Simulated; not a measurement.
YTiGe:
```
YTiGe
1.0
    4.04195     0.00000     0.00000
    0.00000     4.04195     0.00000
    0.00000     0.00000     7.73922
Y Ti Ge
2 2 2
Direct
  0.00000   0.50000   0.34827
  0.50000   0.00000   0.65173
  0.50000   0.50000   0.00000
  0.00000   0.00000   0.00000
  0.50000   0.00000   0.24038
  0.00000   0.50000   0.75962
```
The run is spin-polarised; directions of the spins, atom by atom: ↓ ↓ ↑ ↑ 0 0.

Relaxed with r²SCAN. Special points in fractions of this cell's reciprocal vectors: Γ (0.000, 0.000, 0.000); X (0.000, 0.500, 0.000); M (0.500, 0.500, 0.000); Z (0.000, 0.000, 0.500); R (0.000, 0.500, 0.500); A (0.500, 0.500, 0.500).

List the band energies nearest the Fermi level at these points for r²SCAN in a plane-wave PAW code.

In eV from the Fermi level; about four levels below and three above (degenerate sets whole), none deeper than 8.9 eV; points with the same levels are listed once.

| k | below | above |
|---|---|---|
| Γ ↑ | -0.71 -0.52 -0.22 -0.22 | 1.19 1.75 1.75 |
| X ↑ | -0.64 -0.64 -0.22 -0.22 | 0.43 0.43 1.34 1.34 |
| M ↑ | -0.97 -0.97 -0.84 -0.84 | 0.57 0.57 1.68 1.68 |
| Z ↑ | -0.43 -0.43 -0.26 -0.16 -0.03 | 1.97 1.97 2.43 2.43 |
| R ↑ | -0.62 -0.62 -0.09 -0.09 | 0.94 0.94 1.17 1.17 |
| A ↑ | -0.97 -0.97 -0.96 -0.96 | 0.62 0.62 1.74 1.74 |
| Γ ↓ | -1.06 -0.10 -0.10 -0.04 | 0.33 1.01 1.69 1.69 |
| X ↓ | -1.48 -1.48 -0.35 -0.35 | 0.36 0.36 1.14 1.14 |
| M ↓ | -0.67 -0.67 -0.64 -0.64 | 0.87 0.87 1.94 1.94 |
| Z ↓ | -0.88 -0.78 -0.35 -0.35 | 0.19 0.34 0.75 |
| R ↓ | -1.43 -1.43 -0.73 -0.73 | 0.90 0.90 1.38 1.38 |
| A ↓ | -0.75 -0.75 -0.45 -0.45 | 0.76 0.76 1.98 1.98 |

Space group P4/nmm. The workflow started from a Materials Project entry (that database holds measured and hypothetical structures alike); the Crystallography Open Database files this formula in space group No. 129, but the cells were not matched. Its standing as an ambient phase is unchecked. Symmetry was held in the r²SCAN relaxation; its stability against distortions is not shown here. Magnetic state: ferrimagnetic, chosen from 2 collinear starts compared on coarse meshes (ties went to the first, and starts can fall back to one state), not a proven ground state; r²SCAN tends to overstate magnetism in itinerant metals. Other orbital occupations within this spin state were not tried. Scalar-relativistic: spin–orbit coupling is off unless named, which matters more the heavier the elements.

Potentials: the later of the program's two PAW sets.
